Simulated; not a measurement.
A plane-wave DFT run (scalar-relativistic PAW potentials unless the input names others): input and command.

```yaml
crystal:
  lattice:
    - [3.9942322279, 0.0, 0.0]
    - [0.0, 3.9942322279, 0.0]
    - [0.0, 0.0, 3.9942322279]
  atoms:
    - { symbol: Ti, position: [0.0, 0.5, 0.5] }
    - { symbol: Ti, position: [0.5, 0.0, 0.5] }
    - { symbol: Ti, position: [0.5, 0.5, 0.0] }
    - { symbol: As, position: [0.0, 0.0, 0.0] }
basis:
  ecutwfc: "450 eV"
kpoints:
  mp_grid: { grid: [12, 12, 12], shift: [0.5, 0.5, 0.5] }
hamiltonian:
  xc: pbe
scf:
  occupations: { method: gaussian, width: 0.1 }
  algorithm: direct_min
output:
  forces: true
  eigenvalues: true
  stress: true
```

```bash
dft run input.yaml --threads 1 --pin off --max-ram 2560MiB --backend cpu --events-out ev --progress --plain --runs-dir out
```

Abridged log:
```
Basis set: ecut = 450 eV, 1357 PW (Γ), exchange–correlation on 60×60×60 points (8 copies of the dense FFT grid, shifted against one another)
Bands: 31, of which v1, the nominal top of the filled ones, is band 26 counted from 1 (25 counted from 0)
Symmetry: 48 space group operations
k-points: 56 of 1728
SCF iter   1: F=—  HF=-12357.027894 eV  |F-HF|=—  |Δ(HF+E_count)|=         —  Δρ=4.34e-3  dr2=1.87e-2  ethr=1.77e-3  ⟨swp⟩=5.1  Hψ=7004  notcnv=0
SCF iter   2: F=—  HF=-12357.035577 eV  |F-HF|=—  |Δ(HF+E_count)|=   7.68e-3  Δρ=6.35e-3  dr2=4.04e-2  ethr=3.66e-5  ⟨swp⟩=5.0  Hψ=5671  notcnv=0  defer=1
SCF iter   3: F=—  HF=-12357.024563 eV  |F-HF|=—  |Δ(HF+E_count)|=   1.10e-2  Δρ=1.07e-3  dr2=1.05e-3  ethr=1.88e-6  ⟨swp⟩=3.7  Hψ=7154  notcnv=0  defer=4
SCF iter   4: F=—  HF=-12357.024228 eV  |F-HF|=—  |Δ(HF+E_count)|=   3.36e-4  Δρ=2.11e-4  dr2=3.00e-5  ethr=1.88e-6  ⟨swp⟩=2.2  Hψ=3239  notcnv=0
SCF iter   5: F=—  HF=-12357.024217 eV  |F-HF|=—  |Δ(HF+E_count)|=   1.02e-5  Δρ=2.47e-5  dr2=3.16e-7  ethr=5.87e-8  ⟨swp⟩=3.6  Hψ=3482  notcnv=0
SCF iter   6: F=—  HF=-12357.024218 eV  |F-HF|=—  |Δ(HF+E_count)|=   3.94e-7  Δρ=8.52e-6  dr2=5.25e-8  ethr=6.19e-10  ⟨swp⟩=6.0  Hψ=5977  notcnv=0
SCF iter   7: F=-12357.024218 eV  HF=-12357.024218 eV  |F-HF|=7.85e-9  |Δ(HF+E_count)|=   1.49e-8  Δρ=2.80e-6  dr2=4.97e-9  ethr=1.03e-10  ⟨swp⟩=4.0  Hψ=4078  notcnv=0
SCF 1 converged in 7 iterations: F = -12357.024218 eV  dr2 = 4.97e-9
  Residual-converged pass: ⟨swp⟩=3.0  Hψ=3798  notcnv=0  max |occ|·‖R‖ = 6.6e-6 eV (tolerance 6.7e-6 eV) dr2=6.51e-9  dr2_onsite=5.09e-9  max |Δocc| = 5.5e-10
SCF converged after 7 iterations
Stability not checked: this state was not tested for a lower state beside it, because a direct minimisation reached the state, and no test of it is asked (direct_minimisation; see scf.lower_state_search)
Free energy (F): -12357.024218 eV
Harris-Foulkes:  -12357.024218 eV  (|F-HF|=7.85e-9)
Internal energy: -12356.994003 eV  (E = F + TS)
E sigma→0 (E₀):  -12357.009110 eV
Entropy (-TS):   -0.030215 eV (-7.554 meV/atom)
Fermi energy:    15.128073 eV
--- Forces (eV/Å), atoms counted from 1 ---
  atom   1  Ti     0.00000000     0.00000000     0.00000000
  atom   2  Ti     0.00000000     0.00000000     0.00000000
  atom   3  Ti     0.00000000     0.00000000     0.00000000
  atom   4  As     0.00000000     0.00000000     0.00000000
--- Stress (GPa, compression-positive) ---
       -0.051949       0.000000       0.000000
        0.000000      -0.051949       0.000000
        0.000000       0.000000      -0.051949
  P = ⅓ Tr σ = -0.0519 GPa (-0.519 kbar)
```

Apart from outputs, empty bands and the relaxation, which only the reference makes, the input differs from a reference run on usual settings in kpoints.mp_grid.shift: not typed → [0.5, 0.5, 0.5]; scf.algorithm: not typed → "direct_min"; basis.ecutwfc: 420 → "450 eV". The reference, at the same geometry, ended its own course with pressure -0.04 GPa, largest force 0.000 eV/Å, no gap on the mesh. This run converged in 7 SCF iterations with an energy at zero smearing 0.76 meV/atom below the reference's, pressure -0.05 GPa, largest force 0.000 eV/Å, no gap on the mesh.

Time: 39 s on 1 thread of Arm Neoverse V1, with other jobs on the host, peak memory 0.55 GiB.